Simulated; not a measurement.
One crystal and one scan (frozen-phonon scan) at two levels, PBEsol (plane waves to 420 eV, PAW, scalar-relativistic) and PBE (plane waves to 420 eV, PAW, scalar-relativistic), each from its own relaxed cell, both on a Γ-centred 13×13×13 k-mesh. The cell and the displacement pattern shown are those of PBEsol. The PBE scan follows PBE's own eigenvector, in which the Ta components are 0.490 instead of 0.534 and those of Ge are the same.

Starting cell, hypothetical TaGe₂ (fluorite):

```
CELL_PARAMETERS angstrom
      0.00000     6.18892     6.18892
      3.09446     0.00000     3.09446
      3.09446     3.09446     0.00000
ATOMIC_POSITIONS crystal
  Ta 0.00000 0.00000 0.00000
  Ta 0.50000 0.00000 0.00000
  Ge 0.12500 0.25000 0.25000
  Ge 0.62500 0.25000 0.25000
  Ge 0.37500 0.75000 0.75000
  Ge 0.87500 0.75000 0.75000
```

A phonon eigenvector at L = (0.5, 0.0, 0.0) is frozen into this cell: atom i moves by Q times the vector below, so Q is the largest atomic displacement, in Å. The cell is held. (q is in reciprocal vectors of the primitive cell; the cell shown is doubled to hold the pattern.)

| atom | x | y | z |
|---|---|---|---|
| Ta1 | 0.534 | -0.534 | -0.534 |
| Ta2 | -0.534 | 0.534 | 0.534 |
| Ge3 | -0.577 | 0.577 | 0.577 |
| Ge4 | 0.577 | -0.577 | -0.577 |
| Ge5 | 0.577 | -0.577 | -0.577 |
| Ge6 | -0.577 | 0.577 | 0.577 |

Spin-orbit coupling is left out, though Ta is heavy. TaGe2 is run without spin polarisation. TaGe2 was placed on the fluorite prototype; in this space group it isn't among the measured cells at hand, so it is a hypothetical phase, unless it forms under other conditions. TaGe2 was relaxed with its symmetry unable to fall. With partly filled bands, energies and forces of such displacements shift with the k mesh and the smearing. Percentages come from the unrounded values. Both scans cover Q from -0.660 to 0.660 Å.

Results of PBEsol:

* **Lattice constant a (Å)**: 6.189
* **Energy at Q = 0.660 Å (meV/cell)**: -143
* **Depth of the well (fit) (meV/cell)**: 692
* **Space group of the distorted cell**: R-3m (No. 166), lowered from Fm-3m
* **Symmetry of the curve**: even: the same for both signs
* **Shape of the curve**: a double well: the undisplaced structure is a maximum between two minima

Task: Estimate the PBE values.

Result: 
```tsv
quantity	PBE	PBEsol − PBE
Lattice constant a (Å)	6.274	-0.085 (-1.4 %)
Energy at Q = 0.660 Å (meV/cell)	-102	-41 (-40 %)
Depth of the well (fit) (meV/cell)	634	+58 (+9.2 %)
```

PBEsol gives the higher value for: depth of the well. PBEsol gives the lower value for: lattice constant a; energy at Q = 0.660 Å. Both give the same space group of the distorted cell: R-3m (No. 166), lowered from Fm-3m. Neither level is exact: the differences show how much the result hangs on the functional.

(A displaced cell: forces are minus the slopes of the energy, force constants its curvatures, and phonons follow from these.)
